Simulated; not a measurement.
**From formation energies to a reaction energy: Cd3InO**

Computed with DFT PBE, scalar-relativistic, plane waves, PAW. Settings: cutoff 420 eV, Γ-centred meshes spaced at most about 0.3 Å⁻¹, and about 0.25 Å⁻¹ or finer for metals (2π included), Gaussian smearing. No spin polarisation.

Formation energies are uncorrected and refer to the elements' standard structures at the same level (O₂ as a molecule).

These are static total energies at zero pressure.

A trial structure of Cd3InO (reached from: random cell; relaxed: space group P4mm (No. 99), a = 4.143 Å, c = 8.569 Å) has a formation energy of -0.089 eV/atom. At its composition the lowest mixture among the elements and 10 reference phases computed alike (others may be missing) consists of these:

```csv
phase,source,ΔE_f (eV/atom)
Cd (solid),element,-0.006
In (solid),element,-0.002
In2O3 (Ia-3),Materials Project,-1.556
```

The lowest database cells of Cd (-0.006) and In (-0.002) lie slightly below the reference, hence the non-zero entries.

Task: Write the balanced decomposition and find its energy per atom, per formula unit and per mole of formula units.

Result: Balancing Cd, In and O gives 3 Cd3InO → 9 Cd + In + In2O3. The left side holds 15 atoms, and the products take 9/15 (Cd), 1/15 (In) and 5/15 (In2O3) of them. The mixture therefore lies at 9/15 × (-0.006) + 1/15 × (-0.002) + 5/15 × (-1.556) = -0.522 eV/atom. The reaction energy is -0.522 − (-0.089) = -0.433 eV/atom. Times 5 atoms that is -2.165 eV per Cd3InO, and times 96.485 it is -209 kJ per mole of Cd3InO. Decomposition is downhill, so the trial structure is unstable against this mixture.
